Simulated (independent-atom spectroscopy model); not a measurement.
Model calculation of the refractive index n = 1 − δ + i β from Henke atomic scattering factors, independent atoms; the tables cover 30 eV to 30 keV.

The intended calculation: NdP₂Pd₂, density 8.136 g/cm³, photon energy 22162.9 eV.

Q: This was typed. What does the program do?

```yaml
formula: Nd2P2Pd
density: 8.136   # g/cm3
photon_energy: 22162.9   # eV
```

A: It runs and returns δ = 2.912e-06, β = 7.375e-08. The atom counts were typed in reverse order, Nd₂P₂Pd for NdP₂Pd₂. The sound input gives δ = 2.919e-06 and β = 5.760e-08.
